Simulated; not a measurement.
**AcAl3 (AuCu3-type structure)**

Method: PBEsol, scalar-relativistic; no spin polarisation; PAW, 600 eV, 8×8×8 k-mesh, Gaussian smearing of 0.05 eV. The datasets are the program's generated set soft_2.

```cif
data_structure
_symmetry_space_group_name_H-M 'P 1'
_symmetry_Int_Tables_number 1
_cell_length_a 4.5697
_cell_length_b 4.5697
_cell_length_c 4.5697
_cell_angle_alpha 90.000
_cell_angle_beta 90.000
_cell_angle_gamma 90.000
_cell_volume 95.43
loop_
_atom_site_label
_atom_site_type_symbol
_atom_site_fract_x
_atom_site_fract_y
_atom_site_fract_z
_atom_site_occupancy
Ac1 Ac 0.00000 0.00000 0.00000 1
Al1 Al 0.00000 0.50000 0.50000 1
Al2 Al 0.50000 0.50000 0.00000 1
Al3 Al 0.50000 0.00000 0.50000 1
```

The structure was built from a prototype; whether the compound forms in it isn't claimed.

Task: Which orbitals carry the states at the Fermi level, and how many states are there?

Result: Within 0.1 eV of it: Al 3p 45 %, Ac 6d 28 %, Al 3s 13 % (shares among the projected shells; no valence p shell of Ac is among them). The density of states at the Fermi level is about 2.3 states/eV per cell, averaged over 0.3 eV.

Density of states (tetrahedra, averaged over 0.4 eV; states/eV per cell of 4 atoms; energy in eV from the Fermi level; projections on Löwdin-orthogonalised atomic orbitals, summed over sites):

| E | total | Al 3p | Ac 6d | Al 3s | Ac 5f | Ac 7s |
| --- | --- | --- | --- | --- | --- | --- |
| -6.45 | 0.69 | 0.20 | 0.05 | 0.28 | 0.01 | 0.10 |
| -6.05 | 1.09 | 0.36 | 0.13 | 0.42 | 0.01 | 0.09 |
| -5.65 | 1.73 | 0.60 | 0.38 | 0.60 | 0.02 | 0.04 |
| -5.25 | 0.72 | 0.23 | 0.16 | 0.25 | 0.01 | 0.03 |
| -4.85 | 0.78 | 0.26 | 0.13 | 0.27 | 0.02 | 0.06 |
| -4.45 | 2.23 | 0.53 | 0.54 | 0.88 | 0.06 | 0.10 |
| -4.05 | 1.81 | 0.41 | 0.45 | 0.75 | 0.07 | 0.04 |
| -3.65 | 1.86 | 0.43 | 0.40 | 0.83 | 0.10 | 0.01 |
| -3.25 | 1.48 | 0.34 | 0.40 | 0.60 | 0.07 | 0.00 |
| -2.85 | 1.15 | 0.27 | 0.39 | 0.40 | 0.05 | 0.01 |
| -2.45 | 1.07 | 0.49 | 0.24 | 0.19 | 0.06 | 0.04 |
| -2.05 | 1.58 | 0.86 | 0.33 | 0.17 | 0.08 | 0.08 |
| -1.65 | 1.59 | 0.87 | 0.40 | 0.14 | 0.07 | 0.05 |
| -1.25 | 4.02 | 2.20 | 1.39 | 0.17 | 0.11 | 0.03 |
| -0.85 | 2.58 | 1.46 | 0.86 | 0.05 | 0.09 | 0.01 |
| -0.45 | 2.97 | 1.69 | 0.91 | 0.08 | 0.12 | 0.01 |
| -0.05 | 2.38 | 1.06 | 0.70 | 0.28 | 0.24 | 0.03 |
| 0.35 | 1.19 | 0.56 | 0.29 | 0.15 | 0.14 | 0.01 |
| 0.75 | 2.46 | 1.13 | 0.50 | 0.38 | 0.35 | 0.03 |
| 1.15 | 1.90 | 0.89 | 0.41 | 0.19 | 0.32 | 0.02 |
| 1.55 | 2.50 | 1.10 | 0.52 | 0.25 | 0.48 | 0.03 |
| 1.95 | 2.42 | 1.05 | 0.42 | 0.26 | 0.53 | 0.02 |
| 2.35 | 2.15 | 0.89 | 0.41 | 0.21 | 0.51 | 0.03 |
| 2.75 | 2.59 | 0.95 | 0.64 | 0.20 | 0.55 | 0.05 |
| 3.15 | 2.71 | 0.88 | 0.77 | 0.20 | 0.51 | 0.13 |
| 3.55 | 3.50 | 0.98 | 1.13 | 0.26 | 0.58 | 0.24 |
| 3.95 | 3.53 | 0.87 | 1.13 | 0.25 | 0.77 | 0.17 |

These numbers lack spin–orbit coupling.

Timing: the PBEsol single point behind this (4 atoms in its input) took 15 s on 4 threads (processor not recorded). The program was a development build.
